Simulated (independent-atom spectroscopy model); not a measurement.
# Angle-resolved photoemission from 7.5 nm ZnSe on Si

Simulated: angle-resolved photoelectron peak ratio of a uniform film on a substrate, with effective attenuation lengths from TPP-2M inelastic mean free paths (nominal band gaps) corrected for elastic scattering by the single-scattering albedo, Dirac-Hartree-Slater cross sections, magic-angle geometry in the dipole approximation. Angles are from the surface normal. Film ZnSe (4.84 g/cm³) on Si (2.33 g/cm³), photon energy 9251.7 eV, peaks Se 2s (film) and Si 1s (substrate).

Attenuation lengths: 9.76 nm for the film peak in the film, 9.55 nm for the substrate peak in the film and 12.1 nm in the substrate.

The ratio is R = R∞·[1 − exp(−d/(L_f cos θ))]/exp(−d/(L_s cos θ)), with L_f and L_s the first two lengths and R∞ = 0.5167 the ratio of the bulk signals, which holds the third.

```
emission angle (°)  film/substrate ratio
                 0                 0.608
                10                 0.621
                20                 0.666
                30                 0.752
                40                 0.912
                45                  1.04
                50                  1.22
                55                  1.50
```
